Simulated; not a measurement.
The current through a thin insulator falls as exp(−2kd), with k the slowest decay constant of states in the gap.

The yardstick is α-quartz SiO2. The Fermi level is put at mid-gap. Of the planes computed for each crystal, the one with the slowest decay is listed. Wanted: the thickness for 6 decades of attenuation, and how many decades a 1.0 nm film gains over the reference.

Levels of theory (unnamed code with an older set of its potentials): plane, in the cell as filed, gap, decay constant k, slowest state: r²SCAN, complex band structure, on cells taken as filed or relaxed beforehand.

Not checked to be the ambient phase: Na2CrO4 (Cmcm, oS28); MgCrO4 (Cmcm, oS24); Rb2LiVO4 (Cmc2₁, oS32). Run without spin polarisation: Na2CrO4 (Cmcm, oS28), MgCrO4 (Cmcm, oS24), Rb2LiVO4 (Cmc2₁, oS32). Spin–orbit coupling is left out unless named; no shift is given for Rb2LiVO4 (Cmc2₁, oS32).

```tsv
crystal	plane, in the cell as filed	gap on the mesh (eV)	k at mid-gap (1/Å)	planes computed	slowest state
Na2CrO4 (Cmcm, oS28)	(110)	3.06	0.543	2	at Γ
MgCrO4 (Cmcm, oS24)	(001)	2.63	0.534	2	off Γ
Rb2LiVO4 (Cmc2₁, oS32)	(001)	4.31	0.608	1	at Γ
α-quartz SiO2, reference	(111)	6.61	0.496	2	at Γ
```

The figures follow from the printed values by these rules: decades per nm = 2k × 10 Å/ln 10 = 8.686 k; thickness = 6/(decades per nm); extra decades of a 1.0 nm film = 1.0 × (row − reference).

Question: From the table, find decades per nm, thickness and decades beyond the reference for Na2CrO4 (Cmcm, oS28).

Answer: 
1. decades per nm: 8.686 × 0.543 = 4.716
2. thickness: 6/4.716 = 1.27 nm
3. decades beyond the reference: 1.0 × (4.716 − 4.308) = 0.4

Question: Put the candidates in order of decades per nm, highest first.

Answer: The same steps for every row:

| crystal | decades per nm | thickness (nm) | decades beyond the reference |
|---|---|---|---|
| Na2CrO4 (Cmcm, oS28) | 4.716 | 1.27 | 0.4 |
| MgCrO4 (Cmcm, oS24) | 4.638 | 1.29 | 0.3 |
| Rb2LiVO4 (Cmc2₁, oS32) | 5.281 | 1.14 | 1.0 |
| α-quartz SiO2, reference | 4.308 | 1.39 | 0.0 |

In order of decades per nm, highest first: Rb2LiVO4 (Cmc2₁, oS32) (5.281 ± 0.32), Na2CrO4 (Cmcm, oS28) (4.716 ± 0.28) ≈ MgCrO4 (Cmcm, oS24) (4.638 ± 0.28) ≈ α-quartz SiO2 (4.308 ± 0.26). The ± follows from allowances picked for this note (decay constant k 6 %), carried to first order and added in quadrature; ≈ joins neighbours closer than their two ± added in quadrature. Only Rb2LiVO4 (Cmc2₁, oS32) clearly beats the reference on this figure; Na2CrO4 (Cmcm, oS28), compared with it directly, lies only just beyond the two ± added in quadrature.

The gaps are the functional's own, as a rule smaller than measured ones, and k shrinks with them; planes not computed could decay more slowly; interface matching and symmetry filtering by the electrodes are not included. Where several phases of a formula are at hand, those over 0.1 eV/atom above the lowest were not drawn (by r²SCAN where it compared them, else by the largest value; a layered or molecular lowest phase counts only with a dispersion term); other phases could lie lower still. Crystals of Pb, Bi, Tl or Hg, those whose gap spin–orbit coupling moves by over 0.3 eV, and those of Te, I or Sb with no such test at hand were not drawn. The rows are a sample and no shortlist: familiar crystals first, some related and some not, whatever their agreement with measurement; tables with many equal figures were not kept. Limits of the draw: gap over 1 eV, no layered crystals, primitive or conventional cells alone; no unfamiliar magnets, and cubic perovskites only if shown or known to be stable. As a rule kept out of such tables: 4f compounds, open-shell compounds run without a Hubbard term, cells found unstable in the tests at hand, cells close to a higher symmetry, and runs set to a pressure or over 12 % in volume from the crystal's fullest run.
